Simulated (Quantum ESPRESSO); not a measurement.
Field gradients of NaCl from a PBE PAW density (pw.x of a modified build of Quantum ESPRESSO, JTH datasets) with the all-electron reconstruction of Petrilli and co-workers. The input of pw.x:

```
&CONTROL
  calculation = 'scf'
  prefix = 'x'
  pseudo_dir = './pseudo'
  outdir = './out'
  tprnfor = .true.
/
&SYSTEM
  ibrav = 0
  nat = 2
  ntyp = 2
  ecutwfc = 60
  ecutrho = 240
  occupations = 'fixed'
  nbnd = 12
/
&ELECTRONS
  conv_thr = 1e-11
/
ATOMIC_SPECIES
Na 22.990 Na.GGA_PBE-JTH.UPF
Cl 35.450 Cl.GGA_PBE-JTH.UPF
CELL_PARAMETERS angstrom
   -0.000000000000     2.822005650000     2.738183700000
    2.822005650000    -0.000000000000     2.738183700000
    2.822005650000     2.822005650000     0.000000000000
ATOMIC_POSITIONS crystal
Na     0.000000000000     0.000000000000     0.000000000000
Cl     0.500000000000     0.500000000000     0.500000000000
K_POINTS automatic
7 7 7 0 0 0
```
The cell was made here from a computed Materials Project entry: strained by -2 % along the cube axis and by +1 % across it, atoms relaxed (PBE without dispersion, pw.x of Quantum ESPRESSO, symmetry kept). The parent is NaCl in Fm-3m. Stability against distortions was not tested.

Vzz is the sum of three terms, each taken along its main axis: the smooth valence density, the ions (nucleus and frozen core) with the augmentation charges of all other spheres, and the all-electron minus smooth density in the atom's own sphere. The split hangs on the datasets.  Cores are frozen. Na had no test against all-electron runs.

```
site         smooth valence density  ions and other spheres  own sphere  Vzz (a.u.)
-----------  ----------------------  ----------------------  ----------  ----------
Na (atom 1)                  -0.022                   0.021         [?]         [?]
```

Question: Fill in the missing entries.

Answer: 
- Na (atom 1), own sphere: -0.030
- Na (atom 1), Vzz (a.u.): -0.031
